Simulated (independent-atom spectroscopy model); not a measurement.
## Electron backscattering and penetration of CuRh₂O₄

Material: CuRh₂O₄, density 7.349 g/cm³ (from a cell in the Crystallography Open Database). Simulated by single-scattering Monte Carlo in a thick homogeneous target (6000 tracks per energy, so values carry statistical noise): Dirac partial-wave elastic cross sections of free atoms and continuous slowing down by the Joy-Luo formula, without straggling or secondary electrons. Tracks are followed down to 3 % of the beam energy or 100 eV, whichever is larger.

Beam tilt 60° from the normal.

| beam (keV) | backscatter coefficient | mean exit energy / beam energy | depth holding 99 % of tracks (nm) | median deposition depth (nm) | radius holding 90 % of exits (nm) |
| --- | --- | --- | --- | --- | --- |
| 7 | 0.49 | 0.76 | 200 | 50 | 130 |
| 10 | 0.50 | 0.77 | 350 | 91 | 220 |
| 20 | 0.52 | 0.78 | 1100 | 290 | 680 |

Run: 0.86 s of CPU time on 1 thread of Intel(R) Xeon(R) Processor @ 2.60GHz (shared host), peak memory 0.87 GiB.
